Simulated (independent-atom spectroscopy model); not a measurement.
Electron backscattering and penetration of K₂BrCl₆F

Material: K₂BrCl₆F, density 2.496 g/cm³ (from a DFT-relaxed cell). Monte Carlo simulation with 6000 electron tracks, free-atom Dirac elastic cross sections and the Joy-Luo stopping power; no straggling, secondaries or channelling.

Input settings:

```yaml
task: "sem"
elements: ["K", "Br", "Cl", "F"]
counts: [2, 1, 6, 1]
density: 2.496   # g/cm^3
beam_energy: [10, 15, 30]   # keV
tilt: 45   # deg
```

Beam tilt 45° from the normal.

```csv
beam (keV),backscatter coefficient,mean exit energy / beam energy,depth holding 99 % of tracks (nm),median deposition depth (nm),radius holding 90 % of exits (nm)
10,0.34,0.70,1000,310,670
15,0.33,0.70,2100,610,1400
30,0.35,0.71,6800,2100,4400
```

Run: 1.7 s of CPU time on 1 thread of Intel(R) Xeon(R) Processor @ 2.60GHz (shared host), peak memory 0.87 GiB.
